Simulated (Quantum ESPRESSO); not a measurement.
How field gradients follow strain in SiO2 (P6₂22)

```yaml
crystal:
  lattice:
    - [5.06109, 0.00000, 0.00000]
    - [-2.53055, 4.38303, 0.00000]
    - [0.00000, 0.00000, 5.54050]
  atoms:
    - { symbol: Si, position: [0.00000, 0.50000, 0.66667] }
    - { symbol: Si, position: [0.50000, 0.00000, 0.00000] }
    - { symbol: Si, position: [0.50000, 0.50000, 0.33333] }
    - { symbol: O, position: [0.79294, 0.58588, 0.50000] }
    - { symbol: O, position: [0.20706, 0.79294, 0.83333] }
    - { symbol: O, position: [0.41412, 0.20706, 0.16667] }
    - { symbol: O, position: [0.20706, 0.41412, 0.50000] }
    - { symbol: O, position: [0.79294, 0.20706, 0.83333] }
    - { symbol: O, position: [0.58588, 0.79294, 0.16667] }
```
The cell was made here from a computed Materials Project entry: atoms relaxed in the unchanged cell (PBE without dispersion, pw.x of a modified build of Quantum ESPRESSO, symmetry kept). The parent is SiO2 in P6₂22; whether this form has been observed was not checked. Stability against distortions was not tested.

The last row's change in full: strained by +2 % along the unique axis and by -1 % across it, atoms relaxed (PBE, pw.x of Quantum ESPRESSO); the other rows go along the same path.

Method: field gradients by a PBE PAW density (pw.x of Quantum ESPRESSO, JTH datasets) with the all-electron reconstruction of Petrilli and co-workers, 22.5 Ha, k-mesh 5×5×4 through Γ. Values are those of the named site's first atom. Cores are frozen. Against all-electron runs on small test molecules, this scheme's |Vzz| missed by −6 % on Si, −2 to +6 % on O.

```json
[
 {"axial strain (%)": "-2", "Vzz O (a.u.)": "0.966"},
 {"axial strain (%)": "0", "Vzz O (a.u.)": "0.968"},
 {"axial strain (%)": "+2", "Vzz O (a.u.)": "0.973"}
]
```
